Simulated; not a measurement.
One crystal and one scan (energy over volume and axial ratio) at two levels, PBE-D3(BJ) (plane waves to 420 eV, PAW, scalar-relativistic) and r2SCAN+rVV10 (plane waves to 500 eV, PAW, scalar-relativistic), each from its own relaxed cell and on its own mesh. The cell shown is that of PBE-D3(BJ).

W2C (anti-CdI2 type, space group P-3m1)

```xyz
3
Lattice="3.0347 0.0000 0.0000 -1.5174 2.6282 0.0000 0.0000 0.0000 4.6563" Properties=species:S:1:pos:R:3 pbc="T T T"
C      0.0000     0.0000     0.0000
W      0.0000     1.7521     1.1881
W      1.5174     0.8761     3.4682
```

Grid over V/V₀ and (c/a)/(c/a)₀, subscript 0 meaning the relaxed cell; the conventional c axis lies along z; no internal relaxation.

E stands for the smeared free energy. Spin-orbit coupling is left out, though W is heavy. W2C is run without spin polarisation. W2C was placed on the CdI2 prototype, with C on the Cd site and W on the I sites. This structure has been reported for W2C, as have others with a different order of the carbon atoms. W2C was relaxed with its symmetry unable to fall. As the atoms are clamped, bonds stretch with the cell, which overstates energies and stresses. With partly filled bands, the response to shear is sensitive to the k mesh, so small differences along c/a are uncertain. Percentages come from the unrounded values.

Results of PBE-D3(BJ):

Lattice constant a (Å): 3.035
Lattice constant c (Å): 4.656
Relaxed volume (Å³/atom): 12.38
Modulus against c/a change at fixed volume, (3/4V)·∂²E/∂(ln c/a)² (fit, atoms clamped) (GPa): 130

Estimate the r2SCAN+rVV10 values.


```tsv
quantity	r2SCAN+rVV10	PBE-D3(BJ) − r2SCAN+rVV10
Lattice constant a (Å)	3.042	-0.007 (-0.2 %)
Lattice constant c (Å)	4.647	+0.009 (+0.2 %)
Relaxed volume (Å³/atom)	12.41	-0.03 (-0.3 %)
Modulus against c/a change at fixed volume, (3/4V)·∂²E/∂(ln c/a)² (fit, atoms clamped) (GPa)	134	-4 (-3 %)
```

PBE-D3(BJ) gives the lower value for: lattice constant a; modulus against c/a change at fixed volume. They agree on: lattice constant c (within 0.2 %); relaxed volume (within 0.6 %). Neither level is exact: the differences show how much the result hangs on the functional.

(Under strain, the slope of the energy per volume gives the stress and its curvature an elastic modulus.)
